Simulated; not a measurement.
A run. Input:

Input:
```yaml
crystal:
  lattice:
    - [5.6574372117, 0.0, 0.0]
    - [0.0, 5.6574372117, 0.0]
    - [0.0, 0.0, 5.6574372117]
  atoms:
    - { symbol: Zn, position: [0.25, 0.0, 0.5] }
    - { symbol: Zn, position: [0.75, 0.0, 0.5] }
    - { symbol: Zn, position: [0.5, 0.25, 0.0] }
    - { symbol: Zn, position: [0.5, 0.75, 0.0] }
    - { symbol: Zn, position: [0.0, 0.5, 0.25] }
    - { symbol: Zn, position: [0.0, 0.5, 0.75] }
    - { symbol: O, position: [0.75, 0.5, 0.0] }
    - { symbol: O, position: [0.25, 0.5, 0.0] }
    - { symbol: O, position: [0.0, 0.75, 0.5] }
    - { symbol: O, position: [0.0, 0.25, 0.5] }
    - { symbol: O, position: [0.5, 0.0, 0.75] }
    - { symbol: O, position: [0.5, 0.0, 0.25] }
kpoints:
  mp_grid: { grid: [5, 5, 5] }
  band_path:
    path:
      - [[0.0, 0.0, 0.0], [0.0, 0.5, 0.0], [0.5, 0.5, 0.0], [0.0, 0.0, 0.0], [0.5, 0.5, 0.5], [0.0, 0.5, 0.0]]  # Γ-X-M-Γ-R-X
      - [[0.5, 0.5, 0.5], [0.5, 0.5, 0.0]]  # R-M
      - [VBM, CBM]
    npoints: 18
basis: { xc_grid: 2 }
hamiltonian:
  xc: pbe
  pseudopotentials: { paw: { folder: ./paw }, kind: paw }
scf:
  n_extra_bands: 24
  convergence: { dr2_threshold: 0.0000000001 }
  occupations: { method: fixed }
checkpoint: { write: static.run }
output:
  forces: true
  stress: true
  eigenvalues: true
  cutoff_correction: 700 eV
  dos:
    e_range: [-15.0, 12.0]
    de: 0.05
    nscf_kmesh: { grid: [8, 8, 8] }
    projected: { site_lists: { cell: [O, Zn] } }
```

Output (shortened):

```
Pseudopotential: Zn, paw, valence charge 12
Pseudopotential: O, paw, valence charge 6
Functional definition: PBE
Crystal: 12 atoms, lattice volume = 181.075 Å³
Basis set: ecut = 420 eV, 3575 PW (Γ), exchange–correlation on 80×80×80 points (8 copies of the dense FFT grid, shifted against one another)
Bands: 78, of which v1, the nominal top of the filled ones, is band 54 counted from 1 (53 counted from 0)
Symmetry: 48 space group operations
Space group: Pm-3n (ITA 223), of the structure as read, at distance tolerance 5.7e-5 Å
k-points: 10 of 125
SCF iter   1: F=—  HF=-23323.343982 eV  |F-HF|=—  |Δ(HF+E_count)|=         —  Δρ=9.76e-2  dr2=9.55e0  ethr=3.10e-3  ⟨swp⟩=4.0  Hψ=3034  notcnv=0  defer=211
preconditioner: auto → Resta (q_TF=auto, 2.503 Å⁻¹)
SCF iter   2: F=—  HF=-23320.719638 eV  |F-HF|=—  |Δ(HF+E_count)|=    2.62e0  Δρ=1.94e-2  dr2=7.94e-1  ethr=3.10e-3  ⟨swp⟩=2.6  Hψ=1448  notcnv=0  defer=191
SCF iter   3: F=—  HF=-23320.362872 eV  |F-HF|=—  |Δ(HF+E_count)|=   3.57e-1  Δρ=1.64e-2  dr2=4.60e-1  ethr=7.36e-4  ⟨swp⟩=2.0  Hψ=1405  notcnv=0  defer=215
SCF iter   4: F=—  HF=-23320.315084 eV  |F-HF|=—  |Δ(HF+E_count)|=   4.78e-2  Δρ=6.48e-3  dr2=6.40e-2  ethr=4.26e-4  ⟨swp⟩=2.0  Hψ=1105  notcnv=0  defer=215
SCF iter   5: F=—  HF=-23320.348682 eV  |F-HF|=—  |Δ(HF+E_count)|=   3.36e-2  Δρ=4.18e-3  dr2=2.26e-2  ethr=5.93e-5  ⟨swp⟩=2.4  Hψ=1373  notcnv=0  defer=218
SCF iter   6: F=—  HF=-23320.346947 eV  |F-HF|=—  |Δ(HF+E_count)|=   1.73e-3  Δρ=1.48e-3  dr2=3.15e-3  ethr=2.09e-5  ⟨swp⟩=2.0  Hψ=1130  notcnv=0  defer=217
SCF iter   7: F=—  HF=-23320.351252 eV  |F-HF|=—  |Δ(HF+E_count)|=   4.30e-3  Δρ=1.04e-3  dr2=1.04e-3  ethr=2.91e-6  ⟨swp⟩=3.0  Hψ=1118  notcnv=0  defer=217
SCF iter   8: F=—  HF=-23320.351662 eV  |F-HF|=—  |Δ(HF+E_count)|=   4.10e-4  Δρ=2.63e-4  dr2=7.35e-5  ethr=9.60e-7  ⟨swp⟩=2.0  Hψ=1082  notcnv=0  defer=217
SCF iter  12: F=-23320.351433 eV  HF=-23320.351433 eV  |F-HF|=1.16e-10  |Δ(HF+E_count)|=  5.02e-10  Δρ=1.16e-7  dr2=1.71e-11  ethr=1.00e-12  ⟨swp⟩=15.3  Hψ=5118  notcnv=0
SCF 1 converged in 12 iterations: F = -23320.351433 eV  dr2 = 1.71e-11
NSCF: frozen V_eff on 20 k-points
NSCF: frozen V_eff on 20 k-points
NSCF: frozen V_eff on 20 k-points
NSCF: frozen V_eff on 11 k-points
NSCF: frozen V_eff on 3 k-points
NSCF: frozen V_eff on 3 k-points
NSCF: frozen V_eff on 3 k-points
NSCF: frozen V_eff on 3 k-points
NSCF: frozen V_eff on 3 k-points
NSCF: frozen V_eff on 129 k-points
NSCF: frozen V_eff on 35 k-points
SCF converged after 12 iterations
Free energy (F): -23320.351433 eV
Harris-Foulkes:  -23320.351433 eV  (|F-HF|=1.16e-10)
Internal energy: -23320.351433 eV  (E = F + TS)
E sigma→0 (E₀):  -23320.351433 eV
Estimated correction to a cutoff of 700 eV: -0.065051 eV
Fermi energy:    4.500211 eV
--- Per-component energies (eV) ---
  E_band       = -83.297710
  E_kinetic    = 1883.644830
  E_local      = -15977.580284  (includes V_loc(G=0)·N_el)
  E_nonlocal   = 5266.101084
  E_hartree    = 6196.042657
  E_xc         = -892.776363
  E_vxc        = -844.452247  (∫ρ·V_xc dr)
  E_paw        = -12377.426489  (= ΣΔE_a)
  E_vpaw       = -2803.099748  (= ΣTr[D̂ρ^β])
  E_aug_tail   = 0.003131  (compensation charges beyond the density's cutoff)
  E_ewald      = -7418.359999
  E_smearing   =  0.000000  (= −TS)
  E_closure    =  0.000000  (closes the sum)
  Σ components = -23320.351433   (vs F -23320.351433, Δ=0.00e0)
  [band-id]    e_kinetic+e_local+e_nonlocal+2·e_hartree+e_vxc+e_vpaw+e_augmentation_tail = -83.297920   (vs E_band -83.297710, Δ=-2.09e-4)
--- Forces (eV/Å), atoms counted from 1 ---
  atom   1  Zn     0.00000000     0.00000000     0.00000000
  atom   2  Zn     0.00000000     0.00000000     0.00000000
  atom   3  Zn     0.00000000     0.00000000     0.00000000
  atom   4  Zn     0.00000000     0.00000000     0.00000000
  atom   5  Zn     0.00000000     0.00000000     0.00000000
  atom   6  Zn     0.00000000     0.00000000     0.00000000
  atom   7  O      0.00000000     0.00000000     0.00000000
  atom   8  O      0.00000000     0.00000000     0.00000000
  atom   9  O      0.00000000     0.00000000     0.00000000
  atom  10  O      0.00000000     0.00000000     0.00000000
  atom  11  O      0.00000000     0.00000000     0.00000000
  atom  12  O      0.00000000     0.00000000     0.00000000
  max |Σ_I F_I| component: 1.89e-17 eV/Å
--- Stress (GPa, compression-positive) ---
        0.007678       0.000000       0.000000
        0.000000       0.007678       0.000000
        0.000000       0.000000       0.007678
  P = ⅓ Tr σ = 0.0077 GPa (0.077 kbar)
--- Band table (eV; the first three rows and the last of 10) ---
  k-point 0: bands = ["-13.2049", "-12.7322", "-12.7322", "-12.2940", "-12.2940", "-12.2940", "-2.0781", "-2.0781", "-1.0800", "-1.0800", "-1.0800", "-0.7625", "-0.7625", "-0.7625", "-0.5844", "-0.5844", "-0.5844", "-0.4317", "-0.4317", "-0.4317", "-0.3987", …
  k-point 1: bands = ["-13.1595", "-12.7760", "-12.6959", "-12.3430", "-12.2939", "-12.2939", "-2.0225", "-2.0117", "-1.1014", "-1.0500", "-1.0500", "-0.7840", "-0.7840", "-0.7301", "-0.7244", "-0.6077", "-0.6077", "-0.4758", "-0.4574", "-0.4303", "-0.4303", …
  k-point 2: bands = ["-13.0401", "-12.8929", "-12.5965", "-12.4628", "-12.2937", "-12.2937", "-1.9086", "-1.8972", "-1.1206", "-0.9942", "-0.9783", "-0.9783", "-0.8416", "-0.8416", "-0.6477", "-0.6477", "-0.6417", "-0.5262", "-0.5235", "-0.5226", "-0.4164", …
  k-point 9: bands = ["-12.7655", "-12.6778", "-12.6778", "-12.5198", "-12.5198", "-12.4779", "-1.4023", "-1.4023", "-1.1358", "-1.0939", "-0.9665", "-0.9665", "-0.8029", "-0.8029", "-0.7802", "-0.7802", "-0.7325", "-0.7088", "-0.7088", "-0.6022", "-0.5785", …
```

Cost: very roughly 2.7 core-minutes on shared cores.

The start of the workflow was typed in or built on a structure type; neither database checked (COD, Materials Project) lists it. It is not the phase usual at ambient conditions (space group No. 186). The PBE relaxation kept the symmetry of its start; its stability against distortions is not shown here.

Potentials: the earlier of the program's two PAW sets.

The program is a plane-wave DFT code.
